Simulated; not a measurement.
BeO (wurtzite), relaxed and computed with several functionals (plane waves, PAW). Much of their spread follows the volume that each gives.

| functional | V (Å³/atom) | B₀ by P(V) fit (GPa) |
|---|---|---|
| PBE | 7.01 | 209 |
| r²SCAN | 6.85 | 225 |
| PBEsol | 6.87 | 218 |
| HSE06 | 6.81 | 228 |
| LDA | 6.65 | ? |

### Question
Fit a straight line to ln B₀ against ln V and predict the withheld value.

### Answer
Least squares on the 4 shown rows: ln B₀ = -2.97 × ln V + (11.123), with a scatter of 1 %. For LDA this gives 244. The run itself gave 232, outside the scatter: the line misses something about this case.

All cells were relaxed under the symmetry of their starts (and spin orders); stability against distortions was not tested throughout.

Potentials: the later of the program's two PAW sets.

The program is a plane-wave DFT code.
